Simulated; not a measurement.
## Computed properties of CoSn

CoSn:
```xyz
6
Lattice="5.2419 0.0000 0.0000 -2.6210 4.5396 0.0000 0.0000 0.0000 4.1869" Properties=species:S:1:pos:R:3 pbc="T T T"
Co     2.6210     0.0000     0.0000
Co     1.3105     2.2698     0.0000
Co    -1.3105     2.2698     0.0000
Sn     0.0000     0.0000     0.0000
Sn     0.0000     3.0264     2.0935
Sn     2.6210     1.5132     2.0935
```

Space group P6/mmm (No. 191); conventional cell a = 5.2419 Å, b = 5.2419 Å, c = 4.1869 Å, α = 90.00°, β = 90.00°, γ = 120.00°.

Method: the unnamed program at the r²SCAN level (PAW). The cell and atoms are relaxed at this level. Other levels are named where they apply.

Cell and energy:

| Property | Result |
|---|---|
| Volume per atom | 16.61 Å³ |
| Density | 8.88 g/cm³ |
| Formation energy from the elements (no fitted shifts) | 0.064 eV/atom |

Electronic structure:

| Item | Result |
|---|---|
| Electronic character | metallic (no gap) |
| Density of states at the Fermi level | 0.38 states/eV per atom (mean over ±0.08 eV) |

Magnetism:

| Item | Value |
|---|---|
| Magnetic order | non-magnetic (starting moments vanished) |

Mechanics:

| Property | Value |
|---|---|
| Elastic constants (relaxed ions, GPa) | C11 = 248, C12 = 108, C13 = 73.7, C33 = 282, C44 = 78.4 |
| Mechanical stability | stable (all eigenvalues of C positive) |
| Hill bulk and shear moduli | 143 and 79.5 GPa |
| Young's modulus | 201 GPa |
| Poisson's ratio | 0.27 |
| Debye temperature from the elastic constants | 388 K |

Phonons:

| Property | Result |
|---|---|
| Highest zone-centre frequency | 269 cm⁻¹ |
| Zone-centre stability | no imaginary mode at Γ |

The cell was relaxed with r²SCAN under the symmetry of its start. The workflow began spin-polarised and lost its moments. As this level gives no gap, shear constants depend on the k-mesh and smearing (Fermi–Dirac, 0.1 eV here). As this level gives no gap, phonon frequencies hold no LO–TO term and depend on the k-mesh and smearing (Fermi–Dirac, 0.1 eV here). Axis ratios of metals converge slowly with the k-mesh, so a and c are less sure than the volume. On the denser mesh and wider smearing of the elastic run this cell carries a stress of 0.5 GPa. The references are the lowest solids computed at this level, not always the standard phases. Spin–orbit coupling is left out wherever it is not named.

Potentials: the later of the program's two PAW sets.
